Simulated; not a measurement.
BaFe2P2:
```xyz
5
Lattice="-1.9083 1.9083 6.1529 1.9083 -1.9083 6.1529 1.9083 1.9083 -6.1529" Properties=species:S:1:pos:R:3 pbc="T T T"
Ba     0.0000     0.0000     0.0000
Fe     0.0000     1.9083     3.0764
Fe     1.9083     0.0000     3.0764
P      0.0000     0.0000     8.1315
P      0.0000     0.0000     4.1742
```

Relaxed with PBE. Special points in fractions of this cell's reciprocal vectors: Γ (0.000, 0.000, 0.000); X (0.000, 0.000, 0.500); P (0.250, 0.250, 0.250); N (0.000, 0.500, 0.000); M (0.500, 0.500, -0.500); S (0.274, 0.726, -0.274); S0 (-0.274, 0.274, 0.274); R (-0.048, 0.048, 0.500); G (0.500, 0.500, -0.048).

Task: List the band energies nearest the Fermi level at these points for PBE (plane waves, PAW).

Result: In eV from the Fermi level; about four levels below and three above (degenerate sets whole), none deeper than 8.9 eV; points with the same levels are listed once.

| k | below | above |
|---|---|---|
| Γ | -2.76 -0.77 -0.75 -0.28 | 0.08 0.08 0.49 |
| X | -0.94 -0.40 -0.40 -0.24 | 0.94 1.05 3.83 |
| P | -0.60 -0.60 -0.40 -0.40 | 1.01 1.01 4.26 |
| N | -1.34 -1.22 -0.67 -0.64 | 1.04 1.49 1.61 |
| M | -2.76 -1.14 -0.46 -0.24 | 0.27 0.27 0.51 |
| S | -1.22 -1.18 -0.85 -0.37 | 0.93 1.47 2.04 |
| R | -0.94 -0.41 -0.36 -0.23 | 0.97 1.05 3.94 |

Space group I4/mmm. The first step of the workflow began from a Materials Project structure, measured or hypothetical; the Crystallography Open Database files this formula in space group No. 139, but the cells were not matched. Its standing as an ambient phase is unchecked. The cell was relaxed with PBE under the symmetry of its start; its stability against distortions is not shown here. The run is not spin-polarised. Scalar-relativistic: spin–orbit coupling is off unless named, which matters more the heavier the elements.

Potentials: the later of the program's two PAW sets.
